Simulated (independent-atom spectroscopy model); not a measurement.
**Angle-resolved photoemission from 0.41 nm TiO₂ on GaAs**

Model calculation of the angle-resolved photoelectron peak ratio of a uniform film on a substrate, with effective attenuation lengths from TPP-2M inelastic mean free paths (nominal band gaps) corrected for elastic scattering by the single-scattering albedo, Dirac-Hartree-Slater cross sections, magic-angle geometry in the dipole approximation. Angles are from the surface normal. Film TiO₂ (4.15 g/cm³) on GaAs (5.32 g/cm³), photon energy 1486.7 eV, peaks O 1s (film) and Ga 2p3/2 (substrate).

Attenuation lengths: 1.75 nm for the film peak in the film, 0.799 nm for the substrate peak in the film and 0.826 nm in the substrate.

The ratio is R = R∞·[1 − exp(−d/(L_f cos θ))]/exp(−d/(L_s cos θ)), with L_f and L_s the first two lengths and R∞ = 0.8174 the ratio of the bulk signals, which holds the third.

```csv
emission angle (°),film/substrate ratio
0,0.285
10,0.292
20,0.312
30,0.351
40,0.421
45,0.477
50,0.555
55,0.671
```
